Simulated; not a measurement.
**FeBiO$_{3}$: computed property card**

FeBiO3:
```yaml
crystal:
  lattice:
    - [2.78473, 1.60777, 4.46957]
    - [-2.78473, 1.60777, 4.46957]
    - [0.00000, -3.21553, 4.46957]
  atoms:
    - { symbol: Bi, position: [0.27200, 0.27200, 0.27200] }
    - { symbol: Bi, position: [0.72800, 0.72800, 0.72800] }
    - { symbol: Fe, position: [0.00000, 0.00000, 0.00000] }
    - { symbol: Fe, position: [0.50000, 0.50000, 0.50000] }
    - { symbol: O, position: [0.82686, 0.67083, 0.27438] }
    - { symbol: O, position: [0.27438, 0.82686, 0.67083] }
    - { symbol: O, position: [0.67083, 0.27438, 0.82686] }
    - { symbol: O, position: [0.17314, 0.32917, 0.72562] }
    - { symbol: O, position: [0.72562, 0.17314, 0.32917] }
    - { symbol: O, position: [0.32917, 0.72562, 0.17314] }
```
The run is spin-polarised; directions of the spins, atom by atom: 0 0 ↑ ↓ 0 0 0 0 0 0.

Space group R-3 (No. 148); conventional cell a = 5.569 Å, b = 5.569 Å, c = 13.409 Å, α = 90.00°, β = 90.00°, γ = 120.00°.

Method: the unnamed program at the PBEsol level (PAW). The cell and atoms are relaxed at this level. Other levels are named where they apply.

### Cell and energy

```json
{
 "volume_per_atom": "12.01 Å³",
 "density": "8.65 g/cm³",
 "Formation energy from the elements (no fitted shifts)": "-1.18 eV/atom"
}
```

### Electronic structure

```json
{
  "band_gap": "0.18 eV (indirect)",
  "valence_band_maximum": "at L",
  "conduction_band_minimum": "at T",
  "smallest_direct_gap_on_the_standard_path": "0.28 eV",
  "electron_effective_mass": "1.1 mₑ (isotropic)"
}
```

### Magnetism

```json
{
  "magnetic_order": "antiferromagnetic",
  "net_moment": "0.00 μB per atom"
}
```

### Mechanics

```json
{
 "Bulk modulus (Birch–Murnaghan fit)": "109 GPa",
 "Pressure derivative B′": "5.1"
}
```

### Dielectric response

```json
{
 "Electronic dielectric constant ε∞ (DFPT)": "15.3 (xx = yy), 13.5 (zz)",
 "Born charges (a third of the trace)": "Bi +4.85, Fe +5.08 to +5.52, O -3.38 e"
}
```

The start of the workflow was typed in or built on a structure type; neither database checked (COD, Materials Project) lists it. It is not the phase usual at ambient conditions (space group No. 161). Symmetry was held in the PBEsol relaxation, as lowered by the spin order; its stability against distortions is not shown here. Spin order of the final state: antiferromagnetic, chosen from 5 collinear starts compared on coarse meshes (ties went to the first, and starts can fall back to one state), not a proven ground state. No Hubbard U is applied. Point labels and valley counts follow the cell and symmetry of the run, lower than the named group. The references are the lowest solids computed at this level, not always the standard phases (solids in place of the gases). Spin–orbit coupling is left out wherever it is not named.

Potentials: the earlier of the program's two PAW sets. The files were generated under PBE; for other functionals the program regenerates the frozen cores, and for LDA and PBEsol the local potential too.
